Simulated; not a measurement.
An input for a plane-wave PAW code:

```yaml
crystal:
  lattice:
    - [-1.5674872311, 2.2322766589, 4.7024560137]
    - [1.5674872311, -2.2322766589, 4.7024560137]
    - [1.5674872311, 2.2322766589, -4.7024560137]
  atoms:
    - { symbol: Cm, position: [0.0, 0.0, 0.0], spin: 7.1 }
    - { symbol: Re, position: [0.64667, 0.64667, 0.0] }
    - { symbol: Re, position: [0.35333, 0.35333, 0.0] }
basis:
  ecutwfc: 420
  ecutrho_ratio: 4
kpoints:
  mp_grid: { grid: [8, 8, 8] }
hamiltonian:
  xc: lda
scf:
  occupations: { method: gaussian, width: 0.05 }
  lower_state_search: "off"
output:
  forces: true
  stress: true
  eigenvalues: true
  populations: true
magnetization:
  spin_polarized: true
relax:
  f_tol: 0.04
  max_steps: 40
  cell: { stress_tol: 0.4, fix: [volume] }
checkpoint:
  read: start.run
```

The folder start.run holds the converged state of an earlier run on the same cell; the run starts from that state's density and uses only the symmetry operations that the state has.

This is a trial structure made by placing the elements on a prototype's sites, so it needn't be the stable form.

The output:

```
Pseudopotentials: kind: paw
Pseudopotential: Cm, paw, valence charge 18, recommended cutoff 420 eV (normal), Cm.paw
Pseudopotential: Re, paw, valence charge 15, recommended cutoff 420 eV (normal), Re.paw
Crystal: 3 atoms, lattice volume = 65.817 Å³
Basis set: ecut = 420 eV, 1273 PW (Γ), FFT grids on a1+a3, a2+a3, a3
Bands: 34, of which v1, the nominal top of the filled ones, is band 24 counted from 1 (23 counted from 0)
Symmetry: 8 space group operations
Space group: Immm (ITA 71), of the structure as read, at distance tolerance 4.0e-5 Å
Magnetic group: BNS 71.533 (UNI 631), of the structure as read, at distance tolerance 4.0e-5 Å
k-points: 95 of 512
Initial density: read from a saved state, or passed on in memory by an earlier SCF of this step, an earlier step, the calling program or the single point that the run made first
Starting moments: Σ|m| = 7.1 μB on 1 of 3 sites; this step starts from the density that it was given
Initial wavefunctions: pseudopotential atomic-orbital guess
Functional: x = slater, c = lda
iter 1 solved again at ethr=6.03e-8 eV; its pass at ethr=3.10e-3 eV (dr2=2.89e-5 eV) is discarded
```

SCF trace (energy estimate counted from the last row; the run made several SCF loops, for ionic steps, more bands or searches for a lower state, numbered loop.iteration):
```tsv
iteration	ΔE (eV)	density residual (eV)	M (μB)
1.1	0.888	9.61e-9	6.270
1.2	0.888	2.79e-10	6.270
2.1	0.464	3.41e-2	6.469
2.2	0.464	1.85e-2	6.487
2.3	0.464	8.20e-4	6.544
2.4	0.464	5.10e-4	6.554
2.5	0.464	6.65e-5	6.560
2.6	0.464	1.75e-6	6.565
2.7	0.464	2.11e-6	6.566
2.8	0.464	8.08e-8	6.567
3.1	0.082	7.20e-2	6.554
3.2	0.088	3.56e-2	6.547
3.3	0.094	1.66e-3	6.537
…	…	…	…
11.2	0.000	1.22e-7	6.821
11.3	0.000	9.30e-9	6.821
11.4	0.000	4.56e-9	6.821
11.5	0.000	6.22e-10	6.821
```

```
SCF converged after 5 iterations
Magnetization: 6.8206 μB (27.4103 up, 20.5897 down)
Absolute magnetization: 7.0212 μB (∫|ρ↑−ρ↓|, with the PAW one-centre terms)
Per-site moments (μB) at R_I (Å): [(6.51340, 1.21242), (-0.01866, 0.94087), (-0.01866, 0.94087)]
Free energy (F): -36993.777186 eV
E sigma→0 (E₀):  -36993.774868 eV
Entropy (-TS):   -0.004636 eV (-1.545 meV/atom)
Fermi energy:    16.961652 eV
--- Forces (eV/Å), atoms counted from 1 ---
  atom   1  Cm     0.00000000     0.00000000     0.00000000
  atom   2  Re     0.00000000     0.00000000     0.02462395
  atom   3  Re     0.00000000     0.00000000    -0.02462395
--- Stress (GPa, compression-positive) ---
      -18.862433       0.000000       0.000000
        0.000000     -18.423225       0.000000
        0.000000       0.000000     -18.164537
  P = ⅓ Tr σ = -18.4834 GPa (-184.834 kbar)
--- Relaxed structure (9 steps of the walk, 9 accepted, 2 SCFs on fresh bases) ---
  F+E_penalty+E_count = -36993.77718617 eV   max|allowed force component| = 2.462e-2 eV/Å   (the final SCF, on the basis selected at the relaxed cell)
  cell:  # Å, volume = 65.8168 Å³
    - [-1.46960, 2.58882, 4.32490]
    - [1.46960, -2.58882, 4.32490]
    - [1.46960, 2.58882, -4.32490]
  atoms:
    - { symbol: Cm, position: [0.00000, 0.00000, 0.00000] }
    - { symbol: Re, position: [0.63185, 0.63185, 0.00000] }
    - { symbol: Re, position: [0.36815, 0.36815, 0.00000] }
--- Löwdin populations: 3 sites ---
  site symbol       q [e]    m [muB]
     0     Cm     18.4562     6.8969
     1     Re     14.6544    -0.0368
     2     Re     14.6544    -0.0368
```

In short (LDA): energy lowered by 296.1 meV/atom, pressure -18.5 GPa, gap on the mesh zero (metallic), site spin moments Cm 6.51 μB.

Without a U the 5f levels of Cm lie too near the Fermi level, so their share of the states there, and what hangs on it, is overstated. Spin–orbit coupling, which matters for such heavy elements, is left out. Site moments are of spin, integrated over atomic spheres. No antiparallel order was tried. The k-mesh is coarse, so small energy differences aren't converged.

Time and hardware: the LDA fixed-volume relaxation behind this (3 atoms in its input) took 1.9 min (wall time) on 4 threads (processor not recorded). The program was a development build.
